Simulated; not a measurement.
FeBiO3:
```cif
data_Bi2Fe2O6
_chemical_formula_sum 'Fe2 Bi2 O6'
_space_group_name_H-M_alt 'P 1'
_space_group_IT_number 1
_cell_length_a 5.66847
_cell_length_b 5.66847
_cell_length_c 5.66847
_cell_angle_alpha 58.916
_cell_angle_beta 58.916
_cell_angle_gamma 58.916
loop_
_space_group_symop_operation_xyz
  'x, y, z'
loop_
_atom_site_label
_atom_site_type_symbol
_atom_site_fract_x
_atom_site_fract_y
_atom_site_fract_z
_atom_site_occupancy
Fe1 Fe 0.02111 0.02111 0.02111 1
Fe2 Fe 0.52111 0.52111 0.52111 1
Bi1 Bi 0.73844 0.73844 0.73844 1
Bi2 Bi 0.23844 0.23844 0.23844 1
O1 O 0.30971 0.78357 0.78357 1
O2 O 0.78357 0.78357 0.30971 1
O3 O 0.78357 0.30971 0.78357 1
O4 O 0.80971 0.28357 0.28357 1
O5 O 0.28357 0.28357 0.80971 1
O6 O 0.28357 0.80971 0.28357 1
```
The run started spin-polarised and ended antiferromagnetic, with the two Fe moments antiparallel.

Relaxed with PBEsol.

Problem. Which orbitals make up the states near the band edges in plane-wave PAW PBEsol?

Solution. Top 1 eV of the valence band: Fe 3d 55 %, O 2p 38 %. Bottom 1 eV of the conduction band: Fe 3d 80 %, O 2p 14 %. Projections are on Löwdin-orthogonalised atomic valence shells; empty p or d shells of many metals are not among them.

Problem. Tabulate the density of states.

Solution. States/eV per cell of 10 atoms, in 0.25 eV bins, energy from the valence-band maximum.

| E (eV) | total | O 2p | Fe 3d | Bi 6p |
|---|---|---|---|---|
| -7.87 | 0.00 | 0.00 | 0.00 | 0.00 |
| -7.62 | 0.00 | 0.00 | 0.00 | 0.00 |
| -7.37 | 0.00 | 0.00 | 0.00 | 0.00 |
| -7.12 | 0.39 | 0.29 | 0.01 | 0.02 |
| -6.87 | 1.65 | 1.16 | 0.16 | 0.09 |
| -6.62 | 6.38 | 4.00 | 1.28 | 0.54 |
| -6.37 | 2.97 | 1.79 | 0.58 | 0.46 |
| -6.12 | 8.41 | 5.41 | 1.49 | 0.93 |
| -5.87 | 7.06 | 4.21 | 1.67 | 0.83 |
| -5.62 | 10.62 | 5.95 | 3.49 | 0.84 |
| -5.37 | 10.93 | 6.65 | 2.97 | 0.81 |
| -5.12 | 5.61 | 3.56 | 1.30 | 0.44 |
| -4.87 | 6.88 | 4.22 | 1.80 | 0.46 |
| -4.62 | 6.16 | 3.83 | 1.49 | 0.44 |
| -4.37 | 5.07 | 3.31 | 1.06 | 0.38 |
| -4.12 | 6.35 | 4.16 | 1.52 | 0.37 |
| -3.87 | 8.97 | 5.62 | 2.46 | 0.48 |
| -3.62 | 6.42 | 4.28 | 1.53 | 0.37 |
| -3.37 | 10.39 | 7.04 | 2.30 | 0.63 |
| -3.12 | 5.85 | 3.71 | 1.40 | 0.46 |
| -2.87 | 7.81 | 5.20 | 1.62 | 0.53 |
| -2.62 | 9.30 | 6.97 | 1.40 | 0.46 |
| -2.37 | 7.16 | 5.26 | 1.31 | 0.28 |
| -2.12 | 11.76 | 8.24 | 2.72 | 0.36 |
| -1.87 | 10.19 | 6.87 | 2.45 | 0.38 |
| -1.62 | 10.20 | 7.11 | 2.46 | 0.23 |
| -1.37 | 1.48 | 1.02 | 0.36 | 0.03 |
| -1.12 | 0.00 | 0.00 | 0.00 | 0.00 |
| -0.87 | 2.98 | 0.94 | 1.72 | 0.06 |
| -0.62 | 4.41 | 1.56 | 2.53 | 0.05 |
| -0.37 | 5.97 | 2.42 | 3.18 | 0.07 |
| -0.12 | 2.65 | 1.21 | 1.31 | 0.02 |
| 0.13 | 0.00 | 0.00 | 0.00 | 0.00 |
| 0.38 | 0.00 | 0.00 | 0.00 | 0.00 |
| 0.63 | 0.64 | 0.05 | 0.52 | 0.05 |
| 0.88 | 10.46 | 1.15 | 8.60 | 0.52 |
| 1.13 | 12.90 | 2.23 | 10.10 | 0.41 |
| 1.38 | 0.00 | 0.00 | 0.00 | 0.00 |
| 1.63 | 0.44 | 0.05 | 0.12 | 0.19 |
| 1.88 | 1.08 | 0.16 | 0.39 | 0.36 |
| 2.13 | 2.80 | 0.51 | 1.36 | 0.61 |
| 2.38 | 4.43 | 0.94 | 2.16 | 0.97 |
| 2.63 | 7.60 | 1.91 | 3.36 | 1.80 |
| 2.88 | 7.21 | 2.01 | 2.94 | 1.81 |
| 3.13 | 3.10 | 0.75 | 0.38 | 1.67 |
| 3.38 | 2.42 | 0.61 | 0.17 | 1.40 |
| 3.63 | 4.34 | 1.11 | 0.11 | 2.79 |
| 3.88 | 7.30 | 1.77 | 0.11 | 4.94 |
| 4.13 | 5.27 | 1.30 | 0.08 | 3.56 |
| 4.38 | 4.12 | 1.03 | 0.06 | 2.68 |
| 4.63 | 3.28 | 0.82 | 0.05 | 2.06 |
| 4.88 | 2.69 | 0.65 | 0.03 | 1.66 |
| 5.13 | 3.31 | 0.79 | 0.03 | 2.05 |
| 5.38 | 3.45 | 0.85 | 0.02 | 2.13 |

Space group R3m. The workflow started from a Materials Project entry (that database holds measured and hypothetical structures alike); the Crystallography Open Database copy checked does not list it. It is not the phase usual at ambient conditions (space group No. 161). The cell was relaxed with PBEsol under the symmetry of its start, as lowered by the spin order. At this level the phase is dynamically unstable (imaginary phonons). The final state is antiferromagnetic, chosen from 5 collinear starts compared on coarse meshes (ties went to the first, and starts can fall back to one state), not a proven ground state. No Hubbard U is applied. Spin–orbit coupling is left out wherever it is not named.

Potentials: the earlier of the program's two PAW sets. The files were generated under PBE; for other functionals the program regenerates the frozen cores, and for LDA and PBEsol the local potential too.
